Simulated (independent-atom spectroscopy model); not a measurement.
**X-ray reflectivity of ZnSe / Ir / Ta / GaN**

Calculated: specular X-ray reflectivity by Parratt recursion with Névot-Croce roughness and Henke factors; no beam divergence or background; θ is the grazing angle of incidence, not 2θ. Photon energy 8047.8 eV; layers from the top.

```csv
layer,density (g/cm³),thickness (nm),roughness of its top (nm)
ZnSe,5.11,36.2,0.76
Ir,19.08,4.67,0.86
Ta,14.9,5.01,0.54
GaN,6.15,substrate,0.26
```

(θ (°), log₁₀ R): (0.070, -0.01), (0.090, -0.01), (0.110, -0.01), (0.130, -0.01), (0.150, -0.02), (0.170, -0.02), (0.190, -0.02), (0.210, -0.03), (0.230, -0.03), (0.250, -0.04), (0.270, -0.05), (0.290, -0.08), (0.310, -0.25), (0.330, -0.50), (0.350, -0.24), (0.370, -0.57), (0.390, -0.38), (0.410, -0.25), (0.430, -0.34), (0.450, -0.50), (0.470, -0.40), (0.490, -0.35), (0.510, -0.46), (0.530, -0.67), (0.550, -0.72), (0.570, -0.69), (0.590, -0.80), (0.610, -1.11), (0.630, -1.48), (0.650, -1.52), (0.670, -1.46), (0.690, -1.50), (0.710, -1.66), (0.730, -1.93), (0.750, -1.99), (0.770, -1.74), (0.790, -1.61), (0.810, -1.67), (0.830, -1.89), (0.850, -2.08), (0.870, -1.98), (0.890, -1.91), (0.910, -2.03), (0.930, -2.37), (0.950, -2.75), (0.970, -2.68), (0.990, -2.64), (1.010, -2.92), (1.030, -3.88), (1.050, -3.98), (1.070, -3.37), (1.090, -3.53), (1.110, -4.07), (1.130, -3.35), (1.150, -2.97), (1.170, -2.92), (1.190, -3.11), (1.210, -3.31), (1.230, -3.14), (1.250, -2.98)

The reflectivity stays below one half from 0.43° on. Away from its ends the grid shows 11 minima deeper than 0.02 in log₁₀ R, and log₁₀ R is -3.0 at 1.25°.
